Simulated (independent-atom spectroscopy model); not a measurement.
Model calculation of the specular X-ray reflectivity by Parratt recursion with Névot-Croce roughness and Henke factors; no beam divergence or background; θ is the grazing angle of incidence, not 2θ. Photon energy 8047.8 eV (λ = 1.5406 Å).

Q: A film of ZnSe lies on Si (density 2.33 g/cm³, roughness 0.8 nm). What thickness, density and surface roughness give this curve?

| θ (°) | log₁₀ R |
| --- | --- |
| 0.1 | -0.01 |
| 0.15 | -0.02 |
| 0.2 | -0.03 |
| 0.25 | -0.18 |
| 0.3 | -0.40 |
| 0.35 | -0.69 |
| 0.4 | -1.06 |
| 0.45 | -1.52 |
| 0.5 | -2.12 |
| 0.55 | -2.82 |
| 0.6 | -2.91 |
| 0.65 | -2.69 |
| 0.7 | -2.64 |
| 0.75 | -2.70 |
| 0.8 | -2.87 |
| 0.85 | -3.13 |
| 0.9 | -3.51 |
| 0.95 | -4.04 |
| 1 | -4.58 |
| 1.05 | -4.42 |
| 1.1 | -4.18 |
| 1.15 | -4.11 |
| 1.2 | -4.15 |
| 1.25 | -4.29 |
| 1.3 | -4.52 |
| 1.35 | -4.88 |
| 1.4 | -5.40 |
| 1.45 | -6.15 |
| 1.5 | -6.07 |
| 1.55 | -5.70 |
| 1.6 | -5.56 |
| 1.65 | -5.57 |
| 1.7 | -5.68 |
| 1.75 | -5.90 |
| 1.8 | -6.22 |
| 1.85 | -6.71 |
| 1.9 | -7.56 |
| 1.95 | -8.22 |
| 2 | -7.41 |
| 2.05 | -7.16 |
| 2.1 | -7.12 |
| 2.15 | -7.21 |
| 2.2 | -7.39 |
| 2.25 | -7.68 |
| 2.3 | -8.11 |
| 2.35 | -8.79 |

A: The curve was made with thickness 9.25 nm, density 5.16 g/cm³ and roughness 0.89 nm. In a fit the fringe spacing fixes the thickness, the fringe contrast, and the critical angle where the film's is the higher one, the density, and the decay at high angle the roughness. Three successive clear minima on this grid, from 1° to 1.95°, give λ/(2Δsin θ) ≈ 9.3 nm without a refraction correction.
